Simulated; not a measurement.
SbPt:
```cif
data_PtSb
_chemical_formula_sum 'Pt1 Sb1'
_space_group_name_H-M_alt 'P 1'
_space_group_IT_number 1
_cell_length_a 3.37352
_cell_length_b 3.37352
_cell_length_c 3.37352
_cell_angle_alpha 90.000
_cell_angle_beta 90.000
_cell_angle_gamma 90.000
loop_
_space_group_symop_operation_xyz
  'x, y, z'
loop_
_atom_site_label
_atom_site_type_symbol
_atom_site_fract_x
_atom_site_fract_y
_atom_site_fract_z
_atom_site_occupancy
Pt1 Pt 0.00000 0.00000 0.00000 1
Sb1 Sb 0.50000 0.50000 0.50000 1
```

Relaxed with PBEsol.

Problem. Decompose the optical modes at the zone centre into irreducible representations, and say which are infrared and Raman allowed.

Solution. Point group m-3m: Γ_opt = T1u. Infrared: T1u. Raman: none.

Problem. Assign frequencies (DFPT, PBEsol in a plane-wave PAW code).

Solution. T1u 42 cm⁻¹.

Space group Pm-3m (CsCl type). The cell is a constructed one: a structure type filled with these elements; neither database checked (COD, Materials Project) lists it. COD files the formula under space group No. 194. Whether it is the stable phase at ambient conditions was not checked. The cell was relaxed with PBEsol under the symmetry of its start. At this level the phase is mechanically unstable. The run is not spin-polarised. As this level gives no gap, phonon frequencies hold no LO–TO term and depend on the k-mesh and smearing (Fermi–Dirac, 0.1 eV here). Scalar-relativistic: spin–orbit coupling is off unless named, which matters more the heavier the elements.

Potentials: the earlier of the program's two PAW sets. The files were generated under PBE; for other functionals the program regenerates the frozen cores, and for LDA and PBEsol the local potential too.
